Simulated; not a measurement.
A run. Input:

Input:
```yaml
crystal:
  lattice:
    - [0.0, 3.6940439199, 3.6940439199]
    - [3.6940439199, 0.0, 3.6940439199]
    - [3.6940439199, 3.6940439199, 0.0]
  atoms:
    - { symbol: W, position: [0.75, 0.75, 0.75] }
    - { symbol: W, position: [0.5, 0.5, 0.5] }
    - { symbol: W, position: [0.125, 0.625, 0.125] }
    - { symbol: W, position: [0.125, 0.125, 0.125] }
    - { symbol: W, position: [0.625, 0.125, 0.125] }
    - { symbol: W, position: [0.125, 0.125, 0.625] }
kpoints:
  mp_grid: { grid: [10, 10, 10] }
  band_path:
    path:
      - [[0.0, 0.0, 0.0], [0.5, 0.0, 0.5], [0.625, 0.25, 0.625]]  # Γ-X-U
      - [[0.375, 0.375, 0.75], [0.0, 0.0, 0.0], [0.5, 0.5, 0.5], [0.5, 0.25, 0.75], [0.5, 0.0, 0.5]]  # K-Γ-L-W-X
    npoints: 18
basis: { xc_grid: 2 }
hamiltonian:
  xc: pbe
  pseudopotentials: { kind: paw }
scf:
  n_extra_bands: 12
  convergence: { dr2_threshold: 0.0000000001 }
  occupations: { method: gaussian, width: 0.1 }
checkpoint: { write: metal.run }
output:
  forces: true
  stress: true
  eigenvalues: true
  cutoff_correction: 700 eV
  dos:
    e_range: [-15.0, 12.0]
    de: 0.05
    nscf_kmesh: { grid: [15, 15, 15] }
    projected: { site_lists: { cell: [W] } }
```

Output (shortened):

```
Pseudopotential: W, paw, valence charge 14
Functional definition: PBE
Crystal: 6 atoms, lattice volume = 100.818 Å³
Basis set: ecut = 420 eV, 1989 PW (Γ), exchange–correlation on 72×72×72 points (8 copies of the dense FFT grid, shifted against one another)
Bands: 54, of which v1, the nominal top of the filled ones, is band 42 counted from 1 (41 counted from 0)
Symmetry: 48 space group operations
Space group: Fd-3m (ITA 227), of the structure as read, at distance tolerance 4.7e-5 Å
k-points: 47 of 1000
SCF iter   1: F=—  HF=-62306.237043 eV  |F-HF|=—  |Δ(HF+E_count)|=         —  Δρ=5.78e-3  dr2=3.09e-2  ethr=1.77e-3  ⟨swp⟩=5.0  Hψ=9628  notcnv=0
preconditioner: auto → Kerker (q_TF=auto, 2.647 Å⁻¹)
SCF iter   2: F=—  HF=-62306.233205 eV  |F-HF|=—  |Δ(HF+E_count)|=   3.84e-3  Δρ=3.38e-3  dr2=1.09e-2  ethr=3.68e-5  ⟨swp⟩=1.0  Hψ=2961  notcnv=0
SCF iter   3: F=—  HF=-62306.231299 eV  |F-HF|=—  |Δ(HF+E_count)|=   1.91e-3  Δρ=3.76e-4  dr2=1.35e-4  ethr=1.30e-5  ⟨swp⟩=2.0  Hψ=2899  notcnv=0
SCF iter   4: F=—  HF=-62306.231294 eV  |F-HF|=—  |Δ(HF+E_count)|=   4.88e-6  Δρ=8.42e-5  dr2=8.94e-6  ethr=1.60e-7  ⟨swp⟩=2.0  Hψ=3161  notcnv=0
SCF iter   5: F=—  HF=-62306.231285 eV  |F-HF|=—  |Δ(HF+E_count)|=   9.24e-6  Δρ=1.72e-5  dr2=1.81e-7  ethr=1.06e-8  ⟨swp⟩=2.3  Hψ=3120  notcnv=0
SCF iter   6: F=—  HF=-62306.231284 eV  |F-HF|=—  |Δ(HF+E_count)|=   6.50e-7  Δρ=2.31e-6  dr2=5.27e-9  ethr=2.15e-10  ⟨swp⟩=1.3  Hψ=2499  notcnv=0
SCF iter   7: F=-62306.231284 eV  HF=-62306.231284 eV  |F-HF|=4.37e-11  |Δ(HF+E_count)|=  2.84e-10  Δρ=2.97e-7  dr2=5.84e-11  ethr=1.00e-12  ⟨swp⟩=8.1  Hψ=11760  notcnv=0
SCF 1 converged in 7 iterations: F = -62306.231284 eV  dr2 = 5.84e-11
NSCF: frozen V_eff on 110 k-points
NSCF: frozen V_eff on 120 k-points
SCF converged after 7 iterations
Free energy (F): -62306.231284 eV
Harris-Foulkes:  -62306.231284 eV  (|F-HF|=4.37e-11)
Internal energy: -62306.183237 eV  (E = F + TS)
E sigma→0 (E₀):  -62306.207261 eV
Entropy (-TS):   -0.048048 eV (-8.008 meV/atom)
Estimated correction to a cutoff of 700 eV: -0.008022 eV
Fermi energy:    20.916492 eV
--- Per-component energies (eV) ---
  E_band       = -608.526455
  E_kinetic    = 2694.856849
  E_local      = -4046.202442  (includes V_loc(G=0)·N_el)
  E_nonlocal   = 4.867924
  E_hartree    = 1458.357979
  E_xc         = -1598.619665
  E_vxc        = -1428.777540  (∫ρ·V_xc dr)
  E_paw        = -51375.124856  (= ΣΔE_a)
  E_vpaw       = -749.987035  (= ΣTr[D̂ρ^β])
  E_aug_tail   = -0.000348  (compensation charges beyond the density's cutoff)
  E_ewald      = -9444.318678
  E_smearing   = -0.048048  (= −TS)
  E_closure    = 0.000000  (closes the sum)
  Σ components = -62306.231284   (vs F -62306.231284, Δ=0.00e0)
  [band-id]    e_kinetic+e_local+e_nonlocal+2·e_hartree+e_vxc+e_vpaw+e_augmentation_tail = -608.526634   (vs E_band -608.526455, Δ=-1.79e-4)
--- Forces (eV/Å), atoms counted from 1 ---
  atom   1  W      0.00000000     0.00000000     0.00000000
  atom   2  W      0.00000000     0.00000000     0.00000000
  atom   3  W      0.00000000     0.00000000     0.00000000
  atom   4  W      0.00000000     0.00000000     0.00000000
  atom   5  W      0.00000000     0.00000000     0.00000000
  atom   6  W      0.00000000     0.00000000     0.00000000
  max |Σ_I F_I| component: 5.78e-18 eV/Å
--- Stress (GPa, compression-positive) ---
        0.000036       0.000000       0.000000
        0.000000       0.000036       0.000000
        0.000000       0.000000       0.000036
  P = ⅓ Tr σ = 0.0000 GPa (0.000 kbar)
--- Band table (eV; the first three rows and the last of 47) ---
  k-point 0: bands = ["-53.2680", "-53.2520", "-52.8451", "-52.6322", "-52.6322", "-52.6322", "-18.4849", "-17.6873", "-17.6873", "-17.6873", "-17.4603", "-17.4603", "-17.4603", "-17.2779", "-17.2779", "-17.2387", "-17.2387", "-17.2387", "-16.5325", …
  k-point 1: bands = ["-53.2676", "-53.2522", "-52.8414", "-52.6362", "-52.6322", "-52.6322", "-18.4542", "-17.6809", "-17.6763", "-17.6763", "-17.4693", "-17.4693", "-17.4454", "-17.2596", "-17.2596", "-17.2512", "-17.2369", "-17.2369", "-16.5504", …
  k-point 2: bands = ["-53.2665", "-53.2530", "-52.8309", "-52.6474", "-52.6322", "-52.6322", "-18.3704", "-17.6538", "-17.6530", "-17.6530", "-17.4776", "-17.4776", "-17.4086", "-17.2844", "-17.2468", "-17.2468", "-17.2015", "-17.2015", "-16.6054", …
  k-point 46: bands = ["-53.2591", "-53.2591", "-52.7405", "-52.7405", "-52.6321", "-52.6321", "-17.7186", "-17.7186", "-17.5366", "-17.5366", "-17.4957", "-17.4957", "-17.3378", "-17.3378", "-17.2203", "-17.2203", "-16.9861", "-16.9861", "-16.9512", …
```

Cost: about 70 core-seconds (a rough figure) on shared cores.

The start of the workflow was typed in or built on a structure type; neither database checked (COD, Materials Project) lists it. It is not the phase usual at ambient conditions (space group No. 229). Symmetry was held in the PBE relaxation; whether a distortion lowers the energy is not shown. No spin polarisation was allowed. Scalar-relativistic: spin–orbit coupling is off unless named, which matters more the heavier the elements.

Potentials: the later of the program's two PAW sets.

The program is a plane-wave DFT code.
